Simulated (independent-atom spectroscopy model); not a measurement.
Angle-resolved photoemission from 1.8 nm Cr on SiC

Simulated: angle-resolved photoelectron peak ratio of a uniform film on a substrate, with effective attenuation lengths from TPP-2M inelastic mean free paths (nominal band gaps) corrected for elastic scattering by the single-scattering albedo, Dirac-Hartree-Slater cross sections, magic-angle geometry in the dipole approximation. Angles are from the surface normal. Film Cr (6.92 g/cm³) on SiC (3.21 g/cm³), photon energy 1486.7 eV, peaks Cr 2p3/2 (film) and C 1s (substrate).

Attenuation lengths: 1.29 nm for the film peak in the film, 1.64 nm for the substrate peak in the film and 2.32 nm in the substrate.

The ratio is R = R∞·[1 − exp(−d/(L_f cos θ))]/exp(−d/(L_s cos θ)), with L_f and L_s the first two lengths and R∞ = 7.088 the ratio of the bulk signals, which holds the third.

| emission angle (°) | film/substrate ratio |
| --- | --- |
| 0 | 16.0 |
| 10 | 16.4 |
| 20 | 17.7 |
| 30 | 20.2 |
| 40 | 24.9 |
| 45 | 28.9 |
| 50 | 34.7 |
| 55 | 43.9 |
